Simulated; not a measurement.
A run. Input:

Input:
```yaml
crystal:
  lattice:
    - [4.2435676708, 0.0, 0.0]
    - [0.0, 4.2435676708, 0.0]
    - [0.0, 0.0, 4.2435676708]
  atoms:
    - { symbol: Ag, position: [0.0, 0.5, 0.5] }
    - { symbol: Ag, position: [0.5, 0.5, 0.0] }
    - { symbol: Ag, position: [0.5, 0.0, 0.5] }
    - { symbol: Sc, position: [0.0, 0.0, 0.0] }
kpoints:
  mp_grid: { grid: [10, 10, 10] }
basis: { xc_grid: 2 }
hamiltonian:
  xc: pbe
  pseudopotentials: { kind: paw }
scf:
  occupations: { method: gaussian, width: 0.1 }
relax:
  f_tol: 0.01
  max_steps: 60
  cell: { stress_tol: 0.015 }
output: { eigenvalues: true }
```

Output (shortened):

```
Pseudopotential: Ag, paw, valence charge 19
Pseudopotential: Sc, paw, valence charge 11
Functional definition: PBE
Crystal: 4 atoms, lattice volume = 76.418 Å³
Basis set: ecut = 420 eV, 1503 PW (Γ), exchange–correlation on 60×60×60 points (8 copies of the dense FFT grid, shifted against one another)
Bands: 41, of which v1, the nominal top of the filled ones, is band 34 counted from 1 (33 counted from 0)
Symmetry: 48 space group operations
Space group: Pm-3m (ITA 221), of the structure as read, at distance tolerance 4.2e-5 Å
k-points: 56 of 1000
SCF iter   1: F=—  HF=-24907.876369 eV  |F-HF|=—  |Δ(HF+E_count)|=         —  Δρ=4.40e-3  dr2=3.65e-2  ethr=1.77e-3  ⟨swp⟩=4.2  Hψ=6884  notcnv=0
preconditioner: auto → Kerker (q_TF=auto, 2.676 Å⁻¹)
SCF iter   2: F=—  HF=-24907.871011 eV  |F-HF|=—  |Δ(HF+E_count)|=   5.36e-3  Δρ=1.94e-3  dr2=7.27e-3  ethr=5.36e-5  ⟨swp⟩=2.0  Hψ=3028  notcnv=0  defer=17
SCF iter   3: F=—  HF=-24907.869505 eV  |F-HF|=—  |Δ(HF+E_count)|=   1.51e-3  Δρ=7.65e-4  dr2=8.65e-4  ethr=1.07e-5  ⟨swp⟩=2.0  Hψ=2460  notcnv=0  defer=17
SCF iter   4: F=—  HF=-24907.869343 eV  |F-HF|=—  |Δ(HF+E_count)|=   1.62e-4  Δρ=2.50e-4  dr2=6.97e-5  ethr=1.27e-6  ⟨swp⟩=2.1  Hψ=2936  notcnv=0  defer=17
SCF iter   5: F=—  HF=-24907.869329 eV  |F-HF|=—  |Δ(HF+E_count)|=   1.41e-5  Δρ=1.03e-4  dr2=1.36e-5  ethr=1.03e-7  ⟨swp⟩=2.0  Hψ=3224  notcnv=0  defer=17
SCF iter   6: F=—  HF=-24907.869327 eV  |F-HF|=—  |Δ(HF+E_count)|=   1.83e-6  Δρ=2.85e-5  dr2=7.56e-7  ethr=2.00e-8  ⟨swp⟩=2.0  Hψ=3216  notcnv=0  defer=17
SCF iter   7: F=-24907.869327 eV  HF=-24907.869327 eV  |F-HF|=1.91e-8  |Δ(HF+E_count)|=   2.86e-8  Δρ=7.75e-6  dr2=6.39e-8  ethr=1.47e-10  ⟨swp⟩=7.6  Hψ=8754  notcnv=0
SCF 1 converged in 7 iterations: F = -24907.869327 eV  dr2 = 6.39e-8
relax step   1: F+E_penalty+E_count = -24907.86932714 eV  Δ(F+E_penalty+E_count) = +0.000e0 eV  max|allowed force component| = 0.0 eV/Å  Δτ_max = 0.0000 Å  P = -0.048 GPa  Ω = 76.418 Å³  (7 SCF iters, dr2 threshold 1.00e-7 eV, accepted)
Crystal: 4 atoms, lattice volume = 76.334 Å³
iter 1 solved again at ethr=6.53e-8 eV; its pass at ethr=3.10e-3 eV (dr2=4.44e-5 eV) is discarded
SCF iter   1: F=—  HF=-24907.869371 eV  |F-HF|=—  |Δ(HF+E_count)|=         —  Δρ=1.97e-4  dr2=5.53e-5  ethr=6.53e-8  ⟨swp⟩=2.0  Hψ=8766  notcnv=0
preconditioner: auto → Kerker (q_TF=auto, 2.676 Å⁻¹)
SCF iter   2: F=—  HF=-24907.869365 eV  |F-HF|=—  |Δ(HF+E_count)|=   5.94e-6  Δρ=6.09e-5  dr2=4.44e-6  ethr=6.53e-8  ⟨swp⟩=2.3  Hψ=3345  notcnv=0
SCF iter   3: F=—  HF=-24907.869356 eV  |F-HF|=—  |Δ(HF+E_count)|=   8.56e-6  Δρ=3.33e-5  dr2=1.20e-6  ethr=6.54e-9  ⟨swp⟩=1.1  Hψ=2306  notcnv=0
SCF iter   4: F=—  HF=-24907.869356 eV  |F-HF|=—  |Δ(HF+E_count)|=   2.71e-7  Δρ=7.51e-6  dr2=4.82e-8  ethr=1.77e-9  ⟨swp⟩=2.1  Hψ=3374  notcnv=0
SCF iter   5: F=—  HF=-24907.869356 eV  |F-HF|=—  |Δ(HF+E_count)|=   9.76e-9  Δρ=3.04e-6  dr2=9.76e-9  ethr=8.43e-12  ⟨swp⟩=4.1  Hψ=7352  notcnv=0
SCF iter   6: F=-24907.869356 eV  HF=-24907.869356 eV  |F-HF|=7.31e-10  |Δ(HF+E_count)|=   1.78e-9  Δρ=9.52e-7  dr2=1.10e-9  ethr=8.43e-12  ⟨swp⟩=3.9  Hψ=6779  notcnv=0
SCF 2 converged in 6 iterations: F = -24907.869356 eV  dr2 = 1.10e-9
relax step   2: F+E_penalty+E_count = -24907.86935594 eV  Δ(F+E_penalty+E_count) = -2.880e-5 eV  max|allowed force component| = 0.0 eV/Å  Δτ_max = 0.0000 Å  P = +0.042 GPa  Ω = 76.334 Å³  energy of the carried Pulay correction = +2.726e-5 eV  (6 SCF iters, …
Crystal: 4 atoms, lattice volume = 76.373 Å³
iter 1 solved again at ethr=1.36e-8 eV; its pass at ethr=3.10e-3 eV (dr2=9.23e-6 eV) is discarded
SCF iter   1: F=—  HF=-24907.869359 eV  |F-HF|=—  |Δ(HF+E_count)|=         —  Δρ=9.09e-5  dr2=1.16e-5  ethr=1.36e-8  ⟨swp⟩=2.1  Hψ=8775  notcnv=0
preconditioner: auto → Kerker (q_TF=auto, 2.676 Å⁻¹)
SCF iter   2: F=—  HF=-24907.869349 eV  |F-HF|=—  |Δ(HF+E_count)|=   1.01e-5  Δρ=2.83e-5  dr2=9.28e-7  ethr=1.36e-8  ⟨swp⟩=2.3  Hψ=3336  notcnv=0
SCF iter   3: F=—  HF=-24907.869348 eV  |F-HF|=—  |Δ(HF+E_count)|=   8.11e-7  Δρ=1.55e-5  dr2=2.53e-7  ethr=1.36e-9  ⟨swp⟩=1.1  Hψ=2304  notcnv=0
SCF iter   4: F=—  HF=-24907.869348 eV  |F-HF|=—  |Δ(HF+E_count)|=   5.66e-8  Δρ=3.44e-6  dr2=1.07e-8  ethr=3.72e-10  ⟨swp⟩=2.1  Hψ=3342  notcnv=0
SCF iter   5: F=-24907.869348 eV  HF=-24907.869348 eV  |F-HF|=1.59e-9  |Δ(HF+E_count)|=   2.32e-9  Δρ=1.46e-6  dr2=2.29e-9  ethr=6.43e-12  ⟨swp⟩=4.0  Hψ=7299  notcnv=0
SCF 3 converged in 5 iterations: F = -24907.869348 eV  dr2 = 2.29e-9
relax step   3: F+E_penalty+E_count = -24907.86934833 eV  Δ(F+E_penalty+E_count) = +7.609e-6 eV  max|allowed force component| = 0.0 eV/Å  Δτ_max = 0.0000 Å  P = +0.000 GPa  Ω = 76.373 Å³  energy of the carried Pulay correction = +1.456e-5 eV  (5 SCF iters, …
Crystal: 4 atoms, lattice volume = 76.373 Å³
iter 1 solved again at ethr=3.03e-9 eV; its pass at ethr=3.10e-3 eV (dr2=2.06e-6 eV) is discarded
SCF iter   1: F=—  HF=-24907.869337 eV  |F-HF|=—  |Δ(HF+E_count)|=         —  Δρ=2.27e-6  dr2=3.10e-9  ethr=3.03e-9  ⟨swp⟩=4.0  Hψ=13354  notcnv=0
preconditioner: auto → Kerker (q_TF=auto, 2.676 Å⁻¹)
SCF iter   2: F=—  HF=-24907.869338 eV  |F-HF|=—  |Δ(HF+E_count)|=   1.72e-6  Δρ=8.71e-7  dr2=7.31e-10  ethr=4.56e-12  ⟨swp⟩=2.0  Hψ=4220  notcnv=0
SCF iter   3: F=—  HF=-24907.869338 eV  |F-HF|=—  |Δ(HF+E_count)|=  6.18e-11  Δρ=4.85e-7  dr2=3.74e-10  ethr=1.08e-12  ⟨swp⟩=1.0  Hψ=2296  notcnv=0
SCF iter   4: F=—  HF=-24907.869338 eV  |F-HF|=—  |Δ(HF+E_count)|=  9.09e-11  Δρ=1.79e-7  dr2=1.56e-11  ethr=1.00e-12  ⟨swp⟩=2.0  Hψ=2771  notcnv=0
SCF iter   5: F=-24907.869338 eV  HF=-24907.869338 eV  |F-HF|=3.64e-12  |Δ(HF+E_count)|=  3.64e-12  Δρ=6.14e-8  dr2=1.81e-12  ethr=1.00e-12  ⟨swp⟩=5.0  Hψ=7912  notcnv=0
SCF 4 converged in 5 iterations: F = -24907.869338 eV  dr2 = 1.81e-12
relax step   4: F+E_penalty+E_count = -24907.86933842 eV  Δ(F+E_penalty+E_count) = +9.910e-6 eV  max|allowed force component| = 0.0 eV/Å  Δτ_max = 0.0000 Å  P = +0.000 GPa  Ω = 76.373 Å³  stress off target by 1.90e-4 GPa  SCF on the basis re-selected at this …
basis re-selected at this cell: Δ(F+E_penalty+E_count) = +9.910e-6 eV, ΔP =  0.000 GPa vs the last step
the relaxation is at rest under the 48 symmetry operations that the run kept from its start: a minimum is not shown …
SCF converged after 5 iterations
Stability not checked: this state was not tested for a lower state beside it, because too few of the mixer's solves of this state at the end of the SCF gave a …
Free energy (F): -24907.869338 eV
Harris-Foulkes:  -24907.869338 eV  (|F-HF|=3.64e-12)
Internal energy: -24907.854104 eV  (E = F + TS)
E sigma→0 (E₀):  -24907.861721 eV
Entropy (-TS):   -0.015234 eV (-3.809 meV/atom)
Fermi energy:    14.841479 eV
--- Per-component energies (eV) ---
  E_band       = -978.742928
  E_kinetic    = 1839.976073
  E_local      = -8184.090024  (includes V_loc(G=0)·N_el)
  E_nonlocal   = 317.848999
  E_hartree    = 3613.832090
  E_xc         = -659.737750
  E_vxc        = -834.880169  (∫ρ·V_xc dr)
  E_paw        = -12657.889244  (= ΣΔE_a)
  E_vpaw       = -1345.262950  (= ΣTr[D̂ρ^β])
  E_aug_tail   = 0.000934  (compensation charges beyond the density's cutoff)
  E_ewald      = -9177.795182
  E_smearing   = -0.015234  (= −TS)
  E_closure    = 0.000000  (closes the sum)
  Σ components = -24907.869338   (vs F -24907.869338, Δ=0.00e0)
  [band-id]    e_kinetic+e_local+e_nonlocal+2·e_hartree+e_vxc+e_vpaw+e_augmentation_tail = -978.742958   (vs E_band -978.742928, Δ=-3.02e-5)
--- Forces (eV/Å), atoms counted from 1 ---
  atom   1  Ag     0.00000000     0.00000000     0.00000000
  atom   2  Ag     0.00000000     0.00000000     0.00000000
  atom   3  Ag     0.00000000     0.00000000     0.00000000
  atom   4  Sc     0.00000000     0.00000000     0.00000000
  max |Σ_I F_I| component: 0.0 eV/Å
--- Stress (GPa, compression-positive) ---
        0.000190       0.000000       0.000000
        0.000000       0.000190       0.000000
        0.000000       0.000000       0.000190
  P = ⅓ Tr σ = 0.0002 GPa (0.002 kbar)
--- Band table (eV; the first three rows and the last of 56) ---
  k-point 0: bands = ["-77.4139", "-77.4043", "-77.4043", "-40.9200", "-40.9200", "-40.9200", "-40.9008", "-40.9008", "-40.9008", "-40.7883", "-40.7883", "-40.7883", "-35.7165", "-14.3040", "-14.3040", "-14.3040", "7.6420", "8.7499", "8.9459", "8.9459", …
  k-point 1: bands = ["-77.4137", "-77.4045", "-77.4043", "-40.9194", "-40.9194", "-40.9192", "-40.9011", "-40.9011", "-40.9009", "-40.7893", "-40.7888", "-40.7888", "-35.7164", "-14.3056", "-14.3041", "-14.3041", "7.7395", "8.7922", "8.9722", "8.9969", …
  k-point 2: bands = ["-77.4131", "-77.4051", "-77.4043", "-40.9175", "-40.9175", "-40.9170", "-40.9018", "-40.9018", "-40.9010", "-40.7918", "-40.7899", "-40.7899", "-35.7161", "-14.3099", "-14.3044", "-14.3044", "8.0231", "8.9113", "9.0457", "9.0611", …
  k-point 55: bands = ["-77.4075", "-77.4075", "-77.4075", "-40.9351", "-40.9351", "-40.9351", "-40.8765", "-40.8765", "-40.8765", "-40.8565", "-40.7697", "-40.7697", "-35.7151", "-14.3144", "-14.3144", "-14.3144", "8.7568", "8.9538", "8.9538", "8.9538", …
--- Relaxed structure (3 steps of the walk, 3 accepted, 1 SCFs on fresh bases) ---
  F+E_penalty+E_count = -24907.86933842 eV   max|allowed force component| = 0.0 eV/Å   (the final SCF, on the basis selected at the relaxed cell)
  cell:  # Å, volume = 76.3730 Å³
    - [4.242741870668097, 0.0, 0.0]
    - [0.0, 4.242741870668097, 0.0]
    - [0.0, 0.0, 4.242741870668097]
  atoms:
    - { symbol: Ag, position: [0.0, 0.5, 0.5] }
    - { symbol: Ag, position: [0.5, 0.5, 0.0] }
    - { symbol: Ag, position: [0.5, 0.0, 0.5] }
    - { symbol: Sc, position: [0.0, 0.0, 0.0] }
```

Cost: about 30 core-seconds (a rough figure) on shared cores.

The start of the workflow was typed in or built on a structure type; neither database checked (COD, Materials Project) lists it. Whether it is the stable phase at ambient conditions was not checked. Symmetry was held in the PBE relaxation; whether a distortion lowers the energy is not shown. The run is not spin-polarised. Scalar-relativistic: spin–orbit coupling is off unless named, which matters more the heavier the elements.

Potentials: the later of the program's two PAW sets.

The program is a plane-wave DFT code.
